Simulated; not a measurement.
In the unnamed program at the PBE level (PAW), Te2Rh in the trigonal phase (P-3m1; Te on 2d, Rh on 1a) relaxes to a = 3.964 Å, c = 5.499 Å. Te has 3 nearest neighbours from 2.67 Å (trigonal pyramidal); Rh has 6 nearest neighbours from 2.67 Å (octahedral). Its formation energy from the elements is -0.38 eV/atom, with no fitted shifts.

Electronic character: metallic (no gap).

The workflow started from a Materials Project entry (that database holds measured and hypothetical structures alike); the Crystallography Open Database files this formula in space group No. 164, but the cells were not matched. Whether it is the stable phase at ambient conditions was not checked. The cell was relaxed with PBE under the symmetry of its start; its stability against distortions is not shown here. The run is not spin-polarised. A crystal of weakly bound layers computed without a dispersion correction: the cell and the soft elastic constants depend strongly on that. With an odd number of electrons in the cell and no spin polarisation, the count alone makes it a metal. The references are the lowest solids computed at this level, not always the standard phases. Spin–orbit coupling is left out wherever it is not named.

Potentials: the later of the program's two PAW sets.
